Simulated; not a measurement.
LaInHO$_{2}$:
```
CELL_PARAMETERS angstrom
      4.35097     0.00000     0.00000
      0.00000     4.35097     0.00000
      0.00000     0.00000     3.65906
ATOMIC_POSITIONS crystal
  La 0.50000 0.50000 0.50000
  In 0.00000 0.00000 0.00000
  O  0.50000 0.00000 0.00000
  O  0.00000 0.50000 0.00000
  H  0.00000 0.00000 0.50000
```

Relaxed with r²SCAN. Special points in fractions of this cell's reciprocal vectors: Γ (0.000, 0.000, 0.000); X (0.000, 0.500, 0.000); M (0.500, 0.500, 0.000); Z (0.000, 0.000, 0.500); R (0.000, 0.500, 0.500); A (0.500, 0.500, 0.500).

Problem. List the band energies nearest the Fermi level at these points for plane-wave PAW r²SCAN.

Solution. In eV from the Fermi level; about four levels below and three above (degenerate sets whole), none deeper than 8.9 eV; points with the same levels are listed once.

| k | below | above |
|---|---|---|
| Γ | -4.93 -4.83 -4.83 -0.88 | 0.60 0.75 0.75 |
| X | -5.03 -4.84 -3.49 -0.82 | 0.70 0.73 0.83 |
| M | -5.31 -5.31 -4.65 -3.87 -3.25 | 0.61 0.61 0.64 |
| Z | -5.27 -5.27 -4.45 -2.11 | 0.64 0.64 0.72 |
| R | -6.20 -6.02 -5.18 -4.74 | 0.46 0.68 0.83 |
| A | -5.20 -5.20 -4.47 -3.82 | 0.72 0.84 0.84 |

Space group P4/mmm. The start of the workflow was typed in or built on a structure type; neither database checked (COD, Materials Project) lists it. Whether it is the stable phase at ambient conditions was not checked. Symmetry was held in the r²SCAN relaxation; whether a distortion lowers the energy is not shown. With an odd number of electrons in the cell and no spin polarisation, the count alone makes it a metal. Scalar-relativistic: spin–orbit coupling is off unless named, which matters more the heavier the elements.

Potentials: the earlier of the program's two PAW sets. The files were generated under PBE; for other functionals the program regenerates the frozen cores, and for LDA and PBEsol the local potential too.
